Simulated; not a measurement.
Guessed and relaxed cells of Li₃PrSb₂

A trial structure of Li₃PrSb₂ was built thus: random cell by space group and Wyckoff sites (P6/mmm, No. 191). Its size is a rough estimate.

start:

Space group P6/mmm (No. 191). a = 4.381 Å, b = 4.381 Å, c = 7.945 Å, α = 90.00°, β = 90.00°, γ = 120.00°
```tsv
atom	site	symmetry	x	y	z
Li	2e	6mm	0.0000	0.0000	0.7534
Li	1a	6/mmm	0.0000	0.0000	0.0000
Pr	1b	6/mmm	0.0000	0.0000	0.5000
Sb	2d	-6m2	0.3333	0.6667	0.5000
```

Theory: DFT PBE, scalar-relativistic, plane waves, PAW, and for the lanthanide a 4f-in-core norm-conserving potential. Cutoff 660 eV, Gaussian smearing, Γ-centred meshes. Cell and atoms relax first on a coarse mesh and then on a finer one. In between, the cell is made exact in the group found at 0.06 Å. In metals the finer mesh still leaves noise of several meV/atom or more. The steps can't lower the symmetry of their start. No spin polarisation.

end:

Space group P6/mmm (No. 191). a = 5.548 Å, b = 5.548 Å, c = 12.751 Å, α = 90.00°, β = 90.00°, γ = 120.00°
```csv
atom,site,symmetry,x,y,z
Li,2e,6mm,0.0000,0.0000,0.7579
Li,1a,6/mmm,0.0000,0.0000,0.0000
Pr,1b,6/mmm,0.0000,0.0000,0.5000
Sb,2d,-6m2,0.3333,0.6667,0.5000
```

The symmetry stays P6/mmm (No. 191). The volume per atom grows by 157.4 %, from 22.0 to 56.7 Å³. The shortest distance goes from 1.96 Å (Li–Li) to 3.09 Å (Li–Li). The ratio c/a of the conventional cell changes by a factor of 1.27. The energy falls by about 2.7 eV/atom (the start's value is from the coarse mesh).

```
Volume per atom                            : 56.65 Å³
Density                                    : 1.98 g/cm³
Formation energy                           : +0.47 eV/atom
Gap on the 12×12×4 mesh of the 6-atom cell : 0 eV (a metal)
```

Formation energies are uncorrected and refer to the elements' standard structures at the same level. It can't be a ground state, since the elements alone are lower.

The last run used Gaussian smearing of 0.10 eV. These runs have no spin–orbit coupling, which can matter for Sb. A structure relaxed within its symmetry needn't be a true minimum. In all, the 3 runs took 6.5 min on 1 thread of Arm Neoverse V2 (shared host). Another cell of Li3PrSb2 relaxed alike, in P6/mmm, lies 1.00 eV/atom lower, so this cell isn't the stable form at this level.

The lanthanide is trivalent by construction, without f bands, f moments or other valences. The reference runs of the other elements, and any phases without the lanthanide, used 420 eV, which shifts energies against them by under 10 meV/atom. The lanthanide's reference is the lowest of its hcp, dhcp and fcc cells.
